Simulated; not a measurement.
Data:

HfC:
```cif
data_CHf
_chemical_formula_sum 'Hf1 C1'
_space_group_name_H-M_alt 'P-6m2'
_space_group_IT_number 187
_space_group_name_Hall 'P -6 2'
_cell_length_a 3.20108
_cell_length_b 3.20108
_cell_length_c 2.88826
_cell_angle_alpha 90.000
_cell_angle_beta 90.000
_cell_angle_gamma 120.000
loop_
_atom_site_label
_atom_site_type_symbol
_atom_site_symmetry_multiplicity
_atom_site_Wyckoff_symbol
_atom_site_fract_x
_atom_site_fract_y
_atom_site_fract_z
_atom_site_occupancy
Hf1 Hf 1 a 0.00000 0.00000 0.00000 1
C1 C 1 d 0.33333 0.66667 0.50000 1
```

This is the PBEsol-relaxed structure.

Problem. All from PBEsol (plane waves, PAW), unless another level is named. Estimate the bulk modulus (Birch–Murnaghan fit).

Solution. 210 GPa.

Problem. Next, the highest zone-centre frequency?

Solution. 369 cm^-1.

The start of the workflow was typed in or built on a structure type; neither database checked (COD, Materials Project) lists it. It is not the phase usual at ambient conditions (space group No. 225). Symmetry was held in the PBEsol relaxation; its stability against distortions is not shown here. The run is not spin-polarised. As this level gives no gap, phonon frequencies hold no LO–TO term and depend on the k-mesh and smearing (Fermi–Dirac, 0.1 eV here). Spin–orbit coupling is left out wherever it is not named.

Potentials: the earlier of the program's two PAW sets. The files were generated under PBE; for other functionals the program regenerates the frozen cores, and for LDA and PBEsol the local potential too.
